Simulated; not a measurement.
Cu3Au:
```
Cu3Au
1.0
    3.73550     0.00000     0.00000
    0.00000     3.73550     0.00000
    0.00000     0.00000     3.73550
Cu Au
3 1
Direct
  0.00000   0.50000   0.50000
  0.50000   0.00000   0.50000
  0.50000   0.50000   0.00000
  0.00000   0.00000   0.00000
```

Relaxed with r²SCAN. Special points in fractions of this cell's reciprocal vectors: Γ (0.000, 0.000, 0.000); X (0.000, 0.500, 0.000); M (0.500, 0.500, 0.000); R (0.500, 0.500, 0.500).

Q: List the band energies nearest the Fermi level at these points for plane-wave PAW r²SCAN with spin–orbit coupling.

A: In eV from the Fermi level; about four levels below and three above (degenerate sets whole), none deeper than 8.9 eV; points with the same levels are listed once.

| k | below | above |
|---|---|---|
| Γ | -1.47 -1.47 -1.47 -1.47 -1.29 -1.29 | 0.73 0.73 1.41 1.41 1.41 1.41 |
| X | -1.69 -1.69 -1.50 -1.50 | 5.46 5.46 6.29 6.29 |
| M | -0.56 -0.56 -0.49 -0.49 | 0.33 0.33 8.86 8.86 |
| R | -0.92 -0.92 -0.92 -0.92 | 2.50 2.50 4.29 4.29 4.29 4.29 |

Space group Pm-3m (Cu3Au type). The r²SCAN relaxation kept the symmetry of its start. No spin polarisation was allowed.

Potentials: the earlier of the program's two PAW sets. The files were generated under PBE; for other functionals the program regenerates the frozen cores, and for LDA and PBEsol the local potential too.
